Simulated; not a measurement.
Task: Ge (β-Sn type, I4_1/amd) is relaxed with LDA (plane waves, PAW). What lattice parameters of the conventional cell result?

Result: a = 5.070 Å, c = 2.784 Å.

Task: Is it a metal or does it have a gap at this level?

Result: No gap at this level.

This is a known high-pressure phase of the composition, computed here at zero pressure and temperature. The LDA relaxation kept the symmetry of its start; of distortions, only those at the zone centre were tested. Spin–orbit coupling is left out wherever it is not named.

Potentials: the earlier of the program's two PAW sets. The files were generated under PBE; for other functionals the program regenerates the frozen cores, and for LDA and PBEsol the local potential too.
